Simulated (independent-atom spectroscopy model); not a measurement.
CaLu₂S₄: electron backscattering and penetration

Material: CaLu₂S₄, density 5.47 g/cm³ (from a DFT-relaxed cell). Simulated by single-scattering Monte Carlo in a thick homogeneous target (6000 tracks per energy, so values carry statistical noise): Dirac partial-wave elastic cross sections of free atoms and continuous slowing down by the Joy-Luo formula, without straggling or secondary electrons. Tracks are followed down to 3 % of the beam energy or 100 eV, whichever is larger.

Beam tilt 70° from the normal.

```
beam (keV)  backscatter coefficient  mean exit energy / beam energy  depth holding 99 % of tracks (nm)  median deposition depth (nm)  radius holding 90 % of exits (nm)
        20                     0.63                            0.84                               1500                           380                                850
        25                     0.64                            0.84                               2100                           540                               1200
        30                     0.64                            0.85                               3000                           770                               1600
```

Run: 1.2 s of CPU time on 1 thread of Intel(R) Xeon(R) Processor @ 2.60GHz (shared host), peak memory 0.87 GiB.
